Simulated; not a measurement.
ZrBrN:
```
CELL_PARAMETERS angstrom
      1.82203     1.05195     9.88399
     -1.82203     1.05195     9.88399
      0.00000    -2.10390     9.88399
ATOMIC_POSITIONS crystal
  Zr 0.87706 0.87706 0.87706
  Zr 0.12294 0.12294 0.12294
  Br 0.61041 0.61041 0.61041
  Br 0.38959 0.38959 0.38959
  N  0.80426 0.80426 0.80426
  N  0.19574 0.19574 0.19574
```

Relaxed with r²SCAN+D4. Special points in fractions of this cell's reciprocal vectors: Γ (0.000, 0.000, 0.000); T (0.500, 0.500, 0.500); H2 (0.826, 0.174, 0.500); H0 (0.500, -0.174, 0.174); L (0.500, 0.000, 0.000); S0 (0.337, -0.337, 0.000); S2 (0.663, 0.000, 0.337); F (0.500, 0.000, 0.500).

Q: List the band energies nearest the valence-band maximum at these points for the unnamed program at the r²SCAN+D4 level (PAW).

A: In eV from the valence-band maximum; about four levels below and three above (degenerate sets whole), none deeper than 8.9 eV; points with the same levels are listed once.

```csv
k,below,above
Γ,-0.87 -0.87 -0.83 -0.83 0.00,2.89 2.89 3.56
T,-0.94 -0.94 -0.76 -0.76 -0.35,2.89 2.89 3.59
H2,-2.40 -1.73 -1.68 -0.58,1.77 2.94 4.59
L,-1.77 -1.35 -1.20 -1.00,3.33 3.52 3.94
S0,-2.42 -1.71 -1.70 -0.58,1.77 2.94 4.58
F,-1.87 -1.54 -1.20 -1.15,3.31 3.50 3.88
```

Space group R-3m. The workflow started from a Materials Project entry (that database holds measured and hypothetical structures alike); the Crystallography Open Database copy checked does not list it. COD files the formula under space group No. 59, so this cell is another polymorph or a model. Whether it is the stable phase at ambient conditions was not checked. The r²SCAN+D4 relaxation kept the symmetry of its start; whether a distortion lowers the energy is not shown. The run is not spin-polarised. Scalar-relativistic: spin–orbit coupling is off unless named, which matters more the heavier the elements.

Potentials: the later of the program's two PAW sets.
